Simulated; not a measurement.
Crystals of one structure type (bcc (W type)), relaxed and computed with LDA in a plane-wave PAW code.

```tsv
crystal	a (Å)	B₀ by P(V) fit (GPa)	spin order and moments (μB)
Li	3.362	15.1	not spin-polarised
Na	4.053	9.1	not spin-polarised
Cr	(withheld)	(withheld)	moments vanished
Rb	5.371	3.6	not spin-polarised
Mo	3.111	294	not spin-polarised
Ba	4.751	10.3	not spin-polarised
Ta	3.253	220	not spin-polarised
W	3.136	335	not spin-polarised
```

Question: Fill in the missing entries.

Answer: 
- Cr, a (Å): 2.788
- Cr, B₀ by P(V) fit (GPa): 301

Relaxed far from the usual cell of the phase: Ba, bcc (W type). Began spin-polarised and lost the moments: Cr, bcc (W type). All cells were relaxed under the symmetry of their starts (and spin orders); stability against distortions was not tested throughout. Rows with no word on spin ran without spin polarisation. Spin–orbit coupling is left out wherever it is not named.

Potentials: the later of the program's two PAW sets.
